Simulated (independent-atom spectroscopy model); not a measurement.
Simulated ion backscattering from a thin film (Rutherford cross sections with L'Ecuyer screening, mean atomic weights, no energy loss or resonances); ideal resolution, and atoms about as light as the ion give no peak. Conditions: 2 MeV ⁴He ions, scattering angle 170°.

Question: Every element of the compound shows at least one peak. Which elements are present, and in what ratio?

```
energy (keV)  relative intensity
         856                39.1
        1330                62.2
        1472               100.0
```

In this model the signal per atom, relative to the largest, is 0.130 for the peak at 856, 0.622 for the peak at 1330, 1.00 for the peak at 1472.

Answer: KCrF₃. Assignments: 856 F, 1330 K, 1472 Cr. Intensity over signal per atom gives F 39.1/0.130 ≈ 300, K 62.2/0.622 ≈ 100, Cr 100.0/1.00 ≈ 100, in the ratio 3 : 1 : 1.
